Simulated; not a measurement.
Given:

Starting cell, SnS (rock salt):

```xyz
2
Lattice="0.0000 2.9244 2.9244 2.9244 0.0000 2.9244 2.9244 2.9244 0.0000" Properties=species:S:1:pos:R:3 pbc="T T T"
Sn     2.9244     2.9244     2.9244
S      0.0000     0.0000     0.0000
```

A phonon eigenvector at Γ is frozen into this cell: atom i moves by Q times the vector below, so Q is the largest atomic displacement, in Å. The cell is held. It is one choice among 3 degenerate patterns.

| atom | x | y | z |
|---|---|---|---|
| Sn1 | 0.000 | 0.000 | -0.270 |
| S2 | 0.000 | 0.000 | 1.000 |

These are PBE (plane waves to 420 eV, PAW, scalar-relativistic) values and carry that method's errors. k mesh 10×10×10 (Γ-centred), Fermi-Dirac smearing 0.05 eV. Energies are smeared free energies. With partly filled bands, energies and forces of such displacements shift with the k mesh and the smearing. At this level the smallest gap found between the filled and empty bands of undisplaced SnS is only 0.03 eV. SnS was relaxed with its symmetry unable to fall. The relaxation of SnS began in P3_121 and ended in this group. This is one of several known forms of SnS; the measured ambient cells at hand have space group No. 62. ΔE is measured from the undisplaced structure.

The scan covers Q from -0.176 to 0.176 Å in 13 points.

**Question.** Which space group does the distorted structure have?

**Answer.** I4mm (No. 107), lowered from Fm-3m.

**Question.** Is the energy the same for equal positive and negative displacements?

**Answer.** Even: the same for both signs.

**Question.** What is the energy change at Q = 0.176 Å?

**Answer.** 2.6 meV/cell.

**Question.** What harmonic wavenumber does the curvature at Q = 0 give?

**Answer.** 49i cm⁻¹.

(A displaced cell: forces are minus the slopes of the energy, force constants its curvatures, and phonons follow from these.)
